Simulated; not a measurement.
BeSe:
```xyz
2
Lattice="0.0000 2.5643 2.5643 2.5643 0.0000 2.5643 2.5643 2.5643 0.0000" Properties=species:S:1:pos:R:3 pbc="T T T"
Be     0.0000     0.0000     0.0000
Se     3.8464     3.8464     3.8464
```

x, y and z are the axes in which the lattice vectors are written.

Task: Give the high-frequency dielectric tensor and the Born effective charge tensors of the independent atoms from DFPT, plane-wave PAW PBEsol.

Result: 
ε∞:
```
6.11  0.00  0.00
0.00  6.11  0.00
0.00  0.00  6.11
```
Z* of atom 1 (Be), rows: field, columns: displacement, in e:
```
1.53  0.00  0.00
0.00  1.53  0.00
0.00  0.00  1.53
```
Z* of atom 2 (Se), rows: field, columns: displacement, in e:
```
-1.53   0.00   0.00
 0.00  -1.53   0.00
 0.00   0.00  -1.53
```

Space group F-43m (zinc blende). The PBEsol relaxation kept the symmetry of its start. Spin–orbit coupling is left out wherever it is not named.

Potentials: the earlier of the program's two PAW sets. The files were generated under PBE; for other functionals the program regenerates the frozen cores, and for LDA and PBEsol the local potential too.
